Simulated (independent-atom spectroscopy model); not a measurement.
## X-ray reflectivity of GaN / AlN / Co / Al₂O₃

Simulated: specular X-ray reflectivity by Parratt recursion with Névot-Croce roughness and Henke factors; no beam divergence or background; θ is the grazing angle of incidence, not 2θ. Photon energy 10000 eV; layers from the top.

```
layer  density (g/cm³)  thickness (nm)  roughness of its top (nm)
  GaN             5.62            9.29                       0.24
  AlN             2.99            14.4                       0.82
   Co             7.87            3.34                       0.98
Al₂O₃             3.95       substrate                       0.57
```

```
θ (°)  log₁₀ R
 0.08     0.00
 0.11    -0.01
 0.14    -0.01
 0.17    -0.01
  0.2    -0.02
 0.23    -0.29
 0.26    -0.29
 0.29    -0.35
 0.32    -0.96
 0.35    -1.84
 0.38    -1.07
 0.41    -1.22
 0.44    -1.98
 0.47    -1.97
  0.5    -1.61
 0.53    -1.79
 0.56    -2.75
 0.59    -2.62
 0.62    -2.01
 0.65    -2.03
 0.68    -2.50
 0.71    -4.89
 0.74    -2.90
 0.77    -2.66
  0.8    -2.98
 0.83    -4.54
 0.86    -3.41
 0.89    -3.04
 0.92    -3.18
 0.95    -3.68
 0.98    -3.66
 1.01    -3.39
 1.04    -3.47
 1.07    -3.87
  1.1    -4.02
 1.13    -3.78
 1.16    -3.85
 1.19    -4.27
 1.22    -4.27
 1.25    -3.92
 1.28    -3.90
 1.31    -4.22
 1.34    -4.47
 1.37    -4.14
  1.4    -4.03
 1.43    -4.25
 1.46    -4.71
 1.49    -4.55
 1.52    -4.31
 1.55    -4.38
 1.58    -4.75
 1.61    -4.83
 1.64    -4.54
 1.67    -4.50
  1.7    -4.72
 1.73    -4.95
 1.76    -4.79
 1.79    -4.68
 1.82    -4.81
 1.85    -5.06
```

The reflectivity stays below one half from 0.29° on. Away from its ends the grid shows 12 minima deeper than 0.02 in log₁₀ R, and log₁₀ R is -5.1 at 1.85°.
